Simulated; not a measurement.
A run. Input:

Input:
```yaml
crystal:
  lattice:
    - [4.6976400993, 0.0, 0.0]
    - [0.0, 4.6976400993, 0.0]
    - [0.0, 0.0, 3.0929217206]
  atoms:
    - { symbol: Mg, position: [0.5, 0.5, 0.5] }
    - { symbol: Mg, position: [0.0, 0.0, 0.0] }
    - { symbol: F, position: [0.6964264055, 0.6964264055, 0.0] }
    - { symbol: F, position: [0.3035735945, 0.3035735945, 0.0] }
    - { symbol: F, position: [0.8035735945, 0.1964264055, 0.5] }
    - { symbol: F, position: [0.1964264055, 0.8035735945, 0.5] }
kpoints:
  mp_grid: { grid: [6, 6, 9] }
  band_path:
    path:
      - [[0.0, 0.0, 0.0], [0.0, 0.5, 0.0], [0.5, 0.5, 0.0], [0.0, 0.0, 0.0], [0.0, 0.0, 0.5], [0.0, 0.5, 0.5], [0.5, 0.5, 0.5], [0.0, 0.0, 0.5]]  # Γ-X-M-Γ-Z-R-A-Z
      - [[0.0, 0.5, 0.0], [0.0, 0.5, 0.5]]  # X-R
      - [[0.5, 0.5, 0.0], [0.5, 0.5, 0.5]]  # M-A
      - [VBM, CBM]
    npoints: 12
basis: { xc_grid: 2 }
hamiltonian:
  xc: pbe
  pseudopotentials: { kind: paw }
scf:
  n_extra_bands: 12
  convergence: { dr2_threshold: 0.0000000001 }
  occupations: { method: fixed }
checkpoint: { write: static.run }
output:
  forces: true
  stress: true
  eigenvalues: true
  cutoff_correction: 700 eV
  dos:
    e_range: [-15.0, 12.0]
    de: 0.05
    nscf_kmesh: { grid: [9, 9, 14] }
    projected: { site_lists: { cell: [F, Mg] } }
```

Output (shortened):

```
Pseudopotential: Mg, paw, valence charge 10
Pseudopotential: F, paw, valence charge 7
Functional definition: PBE
Crystal: 6 atoms, lattice volume = 68.254 Å³
Basis set: ecut = 420 eV, 1315 PW (Γ), exchange–correlation on 64×64×48 points (8 copies of the dense FFT grid, shifted against one another)
Bands: 36, of which v1, the nominal top of the filled ones, is band 24 counted from 1 (23 counted from 0)
Symmetry: 16 space group operations
Space group: P42/mnm (ITA 136), of the structure as read, at distance tolerance 4.1e-5 Å
k-points: 50 of 324
SCF iter   1: F=—  HF=-7091.110213 eV  |F-HF|=—  |Δ(HF+E_count)|=         —  Δρ=7.03e-4  dr2=2.15e-4  ethr=1.77e-3  ⟨swp⟩=4.9  Hψ=6697  notcnv=0  defer=481
preconditioner: auto → Resta (q_TF=auto, 2.573 Å⁻¹)
SCF iter   2: F=—  HF=-7091.110222 eV  |F-HF|=—  |Δ(HF+E_count)|=   9.71e-6  Δρ=3.94e-4  dr2=8.32e-5  ethr=4.49e-7  ⟨swp⟩=2.0  Hψ=3504  notcnv=0  defer=497
SCF iter   3: F=—  HF=-7091.110410 eV  |F-HF|=—  |Δ(HF+E_count)|=   1.87e-4  Δρ=1.83e-4  dr2=2.09e-5  ethr=1.73e-7  ⟨swp⟩=2.0  Hψ=2798  notcnv=0  defer=497
SCF iter   4: F=—  HF=-7091.110415 eV  |F-HF|=—  |Δ(HF+E_count)|=   5.27e-6  Δρ=5.83e-5  dr2=1.17e-6  ethr=4.36e-8  ⟨swp⟩=2.0  Hψ=2125  notcnv=0  defer=385
SCF iter   5: F=—  HF=-7091.110414 eV  |F-HF|=—  |Δ(HF+E_count)|=   8.15e-7  Δρ=3.60e-5  dr2=4.12e-7  ethr=2.44e-9  ⟨swp⟩=2.0  Hψ=2687  notcnv=0  defer=306
SCF iter   6: F=—  HF=-7091.110415 eV  |F-HF|=—  |Δ(HF+E_count)|=   5.45e-7  Δρ=5.33e-6  dr2=8.25e-9  ethr=8.59e-10  ⟨swp⟩=2.0  Hψ=2695  notcnv=0  defer=306
SCF iter   7: F=—  HF=-7091.110415 eV  |F-HF|=—  |Δ(HF+E_count)|=   4.90e-9  Δρ=7.77e-7  dr2=2.19e-10  ethr=1.72e-11  ⟨swp⟩=2.0  Hψ=2687  notcnv=0  defer=306
SCF iter   8: F=-7091.110415 eV  HF=-7091.110415 eV  |F-HF|=1.82e-12  |Δ(HF+E_count)|=  8.37e-11  Δρ=1.25e-7  dr2=4.85e-12  ethr=1.00e-12  ⟨swp⟩=10.6  Hψ=10144  notcnv=0
SCF 1 converged in 8 iterations: F = -7091.110415 eV  dr2 = 4.85e-12
NSCF: frozen V_eff on 40 k-points
NSCF: frozen V_eff on 40 k-points
NSCF: frozen V_eff on 27 k-points
NSCF: frozen V_eff on 5 k-points
NSCF: frozen V_eff on 5 k-points
NSCF: frozen V_eff on 5 k-points
NSCF: frozen V_eff on 5 k-points
NSCF: frozen V_eff on 5 k-points
NSCF: frozen V_eff on 124 k-points
NSCF: frozen V_eff on 120 k-points
SCF converged after 8 iterations
Free energy (F): -7091.110415 eV
Harris-Foulkes:  -7091.110415 eV  (|F-HF|=1.82e-12)
Internal energy: -7091.110415 eV  (E = F + TS)
E sigma→0 (E₀):  -7091.110415 eV
Estimated correction to a cutoff of 700 eV: -0.020982 eV
Fermi energy:    2.014629 eV
--- Per-component energies (eV) ---
  E_band       = -839.033677
  E_kinetic    = 985.200373
  E_local      = -5388.489981  (includes V_loc(G=0)·N_el)
  E_nonlocal   = 483.614687
  E_hartree    = 1944.870074
  E_xc         = -380.243199
  E_vxc        = -487.835831  (∫ρ·V_xc dr)
  E_paw        = -1387.945353  (= ΣΔE_a)
  E_vpaw       = -321.271648  (= ΣTr[D̂ρ^β])
  E_aug_tail   = 0.008442  (compensation charges beyond the density's cutoff)
  E_ewald      = -3348.125457
  E_smearing   =  0.000000  (= −TS)
  E_closure    = 0.000000  (closes the sum)
  Σ components = -7091.110415   (vs F -7091.110415, Δ=0.00e0)
  [band-id]    e_kinetic+e_local+e_nonlocal+2·e_hartree+e_vxc+e_vpaw+e_augmentation_tail = -839.033812   (vs E_band -839.033677, Δ=-1.35e-4)
--- Forces (eV/Å), atoms counted from 1 ---
  atom   1  Mg     0.00000000     0.00000000     0.00000000
  atom   2  Mg     0.00000000     0.00000000     0.00000000
  atom   3  F      0.00015746     0.00015746     0.00000000
  atom   4  F     -0.00015746    -0.00015746     0.00000000
  atom   5  F     -0.00015746     0.00015746     0.00000000
  atom   6  F      0.00015746    -0.00015746     0.00000000
  max |Σ_I F_I| component: 3.25e-19 eV/Å
--- Stress (GPa, compression-positive) ---
        0.028107       0.000000       0.000000
        0.000000       0.028107       0.000000
        0.000000       0.000000       0.014147
  P = ⅓ Tr σ = 0.0235 GPa (0.235 kbar)
--- Band table (eV; the first three rows and the last of 50) ---
  k-point 0: bands = ["-69.0050", "-69.0044", "-35.7808", "-35.7808", "-35.7568", "-35.7568", "-35.7520", "-35.7492", "-18.5623", "-17.8175", "-17.8175", "-17.7632", "-1.8782", "-0.3008", "0.0335", "0.0335", "0.2112", "0.2275", "0.8512", "0.8512", "1.3008", …
  k-point 1: bands = ["-69.0048", "-69.0042", "-35.7796", "-35.7796", "-35.7567", "-35.7567", "-35.7563", "-35.7536", "-18.5209", "-17.8109", "-17.8109", "-17.7675", "-1.8042", "-0.2227", "0.0711", "0.0711", "0.0976", "0.1860", "0.7453", "0.7453", "1.0767", …
  k-point 2: bands = ["-69.0042", "-69.0037", "-35.7767", "-35.7767", "-35.7670", "-35.7649", "-35.7565", "-35.7565", "-18.4066", "-17.7943", "-17.7943", "-17.7873", "-1.5968", "-0.1603", "0.0016", "0.0436", "0.1498", "0.1498", "0.5213", "0.5213", "0.5692", …
  k-point 49: bands = ["-69.0029", "-69.0029", "-35.7866", "-35.7866", "-35.7708", "-35.7708", "-35.7566", "-35.7566", "-17.9640", "-17.9640", "-17.8000", "-17.8000", "-1.5412", "-1.5412", "-0.8029", "-0.8029", "0.6021", "0.6021", "0.6748", "0.6748", …
```

Cost: roughly 18 core-seconds on shared cores.

Space group P4_2/mnm (rutile). The cell was relaxed with PBE under the symmetry of its start.

Potentials: the later of the program's two PAW sets.

The program is a plane-wave DFT code.
